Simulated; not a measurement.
## TlF: how the result moves with the method

Structure: TlF in a typed cell, space group I4mm, 2 atoms, 20.80 Å³ an atom.

Lattice in Å, fractional positions:
```yaml
crystal:
  lattice:
    - [0.00000, 2.75000, 2.75000]
    - [2.75000, 0.00000, 2.75000]
    - [2.75000, 2.75000, 0.00000]
  atoms:
    - { symbol: Tl, position: [0.00000, 0.00000, 0.00000] }
    - { symbol: F, position: [0.40000, 0.40000, 0.60000] }
```

Calculated by all-electron full-potential LAPW: PBE, scalar-relativistic, point nuclei, basis target 0.25 meV an atom. Sampling: 3×3×3 Γ-centred k-points, Fermi–Dirac smearing of 0.05 eV. No spin polarisation. The k mesh is very coarse, so the numbers hold for this mesh alone. Sphere radii are typed in some runs and not in others. Atoms are numbered as listed.

Forces (eV/Å): Tl1 (0.000, 0.000, -1.490); F2 (0.000, 0.000, 1.490).

Stress tensor (GPa, compression positive), pressure 8.34 GPa:
```
 4.44  0.00  0.00
 0.00  4.44  0.00
 0.00  0.00 16.14
```

Q: Against the first run, what changes with Dirac core shells (Tl 2p 3d 3p) and a basis target of 0.025 meV?

A: The pressure goes from 8.34 to 8.36 GPa (+0.015), and the forces change by 0.002 eV/Å (r.m.s. over the atoms).

Of two timed runs behind this (PBE single point; inputs of 2 atoms), the shorter took 8 s of wall time and the longer 68 s, on one thread (processor not recorded). Launch command: `dft run in.yaml --backend cpu --pin off --plain --threads 1 --events-out e.ndjson --runs-dir o`. The hosts were shared, so the times are rough. The program was a development build.
